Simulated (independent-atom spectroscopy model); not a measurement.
**X-ray reflectivity of TiO₂ / AlN / Fe / SiC / Si**

Simulated: specular X-ray reflectivity by Parratt recursion with Névot-Croce roughness and Henke factors; no beam divergence or background; θ is the grazing angle of incidence, not 2θ. Photon energy 10000 eV; layers from the top.

| layer | density (g/cm³) | thickness (nm) | roughness of its top (nm) |
| --- | --- | --- | --- |
| TiO₂ | 4.03 | 2.89 | 0.2 |
| AlN | 3.13 | 30.7 | 0.88 |
| Fe | 6.96 | 6.21 | 0.6 |
| SiC | 3.13 | 11.8 | 0.77 |
| Si | 2.33 | substrate | 0.19 |

```
θ (°)  log₁₀ R
 0.07    -0.01
 0.09    -0.01
 0.11    -0.01
 0.13    -0.02
 0.15    -0.02
 0.17    -0.03
 0.19    -0.04
 0.21    -0.09
 0.23    -0.31
 0.25    -0.28
 0.27    -1.07
 0.29    -0.64
 0.31    -0.59
 0.33    -1.01
 0.35    -1.29
 0.37    -0.90
 0.39    -1.00
 0.41    -1.64
 0.43    -2.00
 0.45    -1.51
 0.47    -1.55
 0.49    -1.99
 0.51    -3.87
 0.53    -2.31
 0.55    -1.99
 0.57    -2.20
 0.59    -3.03
 0.61    -2.95
 0.63    -2.72
 0.65    -2.96
 0.67    -2.79
 0.69    -2.62
 0.71    -2.93
 0.73    -4.18
 0.75    -3.10
 0.77    -2.77
 0.79    -2.84
 0.81    -3.25
 0.83    -4.94
 0.85    -3.34
```

The reflectivity stays below one half from 0.27° on. Away from its ends the grid shows 9 minima deeper than 0.02 in log₁₀ R, and log₁₀ R is -3.3 at 0.85°. Above the critical angle this step would barely resolve the fastest fringes.
